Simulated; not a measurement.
This cell of KNbO3 (cubic perovskite) is off equilibrium:

```xyz
5
Lattice="3.9962 0.0000 0.0000 0.0000 3.9962 0.0000 0.0000 0.0000 3.9962" Properties=species:S:1:pos:R:3 pbc="T T T"
K      0.0000     0.0000     0.0000
Nb     1.9981     1.9981     1.9981
O      0.0000     1.9981     1.9981
O      1.9981     1.9981     0.0000
O      2.3581     0.0000     1.9981
```

The numbers are results of r2SCAN (plane waves to 500 eV, PAW, scalar-relativistic), not measurements. k mesh 7×7×7 (Γ-centred), Fermi-Dirac smearing 0.05 eV. The energy includes the smearing's −TS. Stress and pressure are positive under compression. KNbO3 is run without spin polarisation. KNbO3 was relaxed with its symmetry unable to fall. This is a high-temperature form of KNbO3.

Problem. Predict the force on every atom, in eV/Å.

Solution. 
| atom | Fx | Fy | Fz |
|---|---|---|---|
| K1 | 0.255 | 0.000 | 0.000 |
| Nb2 | 0.095 | 0.000 | 0.000 |
| O3 | 1.902 | 0.000 | 0.000 |
| O4 | -0.233 | 0.000 | 0.000 |
| O5 | -2.020 | 0.000 | 0.000 |

Problem. Give the stress tensor in GPa and the pressure.

Solution. 
```
  -0.18     0.00     0.00
   0.00    -3.86     0.00
   0.00     0.00     0.93
```
The pressure, a third of the trace, is -1.04 GPa.

Problem. In it atom 5 sits (0.360, 0.000, 0.000) Å away from its relaxed site. What is its energy relative to the relaxed cell?

Solution. 340 meV/cell.

(For displaced atoms, the force is minus the slope of the energy, and its curvature is a force constant, which sets phonon frequencies.)
